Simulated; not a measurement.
A 3-atom cell of Na₂Te started from a crystallographic database, relaxed with r2SCAN. Space group Fm-3m (No. 225), cubic; a = 7.278 Å in the conventional setting, 32.13 Å³ an atom. Na is surrounded by 4 Te at 3.15 Å; Te is surrounded by 8 Na at 3.15 Å.

The axes x, y and z are those of this cell:
```
CELL_PARAMETERS angstrom
0.00000 3.63908 3.63908
3.63908 0.00000 3.63908
3.63908 3.63908 0.00000
ATOMIC_POSITIONS crystal
Na 0.25000 0.25000 0.25000
Na 0.75000 0.75000 0.75000
Te 0.00000 0.00000 0.00000
```

Unstrained: With PBE the gap is 2.088 eV and direct, at Γ. With r2SCAN the gap is 2.668 eV and direct, at Γ. The HSE06 gap is direct at Γ: 2.886 eV. Meshes: PBE 6×6×6, r2SCAN 6×6×6, HSE06 4×4×4. Strains are changes of length per length. After each strain the atoms were relaxed again with r2SCAN within the symmetry that the strain leaves, so tilts or polar shifts that break it weren't tested; points keep the names that they have in the unstrained zone. The values are computed, spin-unpolarised, and not measurements.

Problem. One strain changed the r2SCAN stress by xx -0.47, yy -0.47, zz -1.42 GPa (compression positive) and the gap by -0.142 eV (PBE), -0.152 eV (r2SCAN), -0.156 eV (HSE06). Which kind of strain was it, and roughly how large?

Solution. Uniaxial +4.19 % along z, other directions held. The pattern of the stress gives the kind; the size needs the stiffness, so it is an estimate.

Problem. One strain changed the r2SCAN stress by xx +0.85, yy +0.85, zz +0.85 GPa (compression positive) and the gap by +0.102 eV (PBE), +0.111 eV (r2SCAN), +0.113 eV (HSE06). Which kind of strain was it, and roughly how large?

Solution. Isotropic -1.25 % on every length. The pattern of the stress gives the kind; the size needs the stiffness, so it is an estimate.

No spin-orbit coupling is included; it can move band edges with weight on the heavy atoms by tenths of an eV.

The meshes of the hybrids are coarse, so their gaps aren't converged to the digits shown.

Time and hardware: 12 timed runs behind this (inputs of 3 atoms) needed 1.6 to 50 s of wall time each (median 4.9 s), on 2 to 4 threads of Arm Neoverse N1 or Intel Xeon Platinum 8488C (Sapphire Rapids). Among them: PBE single point (2 runs), 1.6 to 2.5 s each on 4 threads; PBE band structure, 2.3 s on 2 threads; PBE relaxation, 3.1 s on 2 threads; r2SCAN single point (3 runs), 2.6 to 5.7 s each on 2 to 4 threads; r2SCAN relaxation, 9.7 s on 2 threads; HSE06 single point (3 runs), 39 to 50 s each on 2 to 4 threads. Each time covers all that its run computed. The hosts were shared, so the times are rough. The program was a development build.
